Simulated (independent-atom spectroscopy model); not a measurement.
YbH₂ClO₂: photoelectron survey

Material: YbH₂ClO₂, density 5.868 g/cm³ (from a cell in the Crystallography Open Database). Simulated survey. Each area is atoms × Dirac-Hartree-Slater cross section × dipole angular factor (unpolarised light) × TPP-2M mean free path, with flat transmission and tabulated elemental binding energies, so there are no chemical shifts. The TPP-2M gap parameter is set to 0, which shortens the paths if the solid is an insulator. At this photon energy non-dipole terms are ignored and TPP-2M is extrapolated. Listed are full shells bound by more than 14 eV, with kinetic energy above 150 eV and area above 1 % of the strongest (a doublet is listed only if both partners pass the cuts on binding and kinetic energy, and then whole if its stronger partner passes 1 %); Auger lines and the 2s levels of N, O and F are left out, and shallow levels are bands in real solids.

Conditions: photon energy 9251.7 eV, 54.7° between source and analyser.

```
binding energy (eV)  assignment  relative intensity
               24.1    Yb 5p3/2                 3.2
               30.3    Yb 5p1/2                 2.0
               52.0       Yb 5s                 2.6
              182.4    Yb 4d5/2                12.4
              191.2    Yb 4d3/2                 9.4
              270.0       Cl 2s                 4.3
              339.7    Yb 4p3/2                25.6
              388.7    Yb 4p1/2                15.3
              480.5       Yb 4s                15.2
              532.0        O 1s                 5.7
             1528.0    Yb 3d5/2                56.5
             1576.0    Yb 3d3/2                42.3
             1950.0    Yb 3p3/2               100.0
             2173.0    Yb 3p1/2                57.3
             2398.0       Yb 3s                49.2
             2822.0       Cl 1s                47.3
```

No peak is listed for H: its lines are not excited, lie outside the range or fall under the cut.
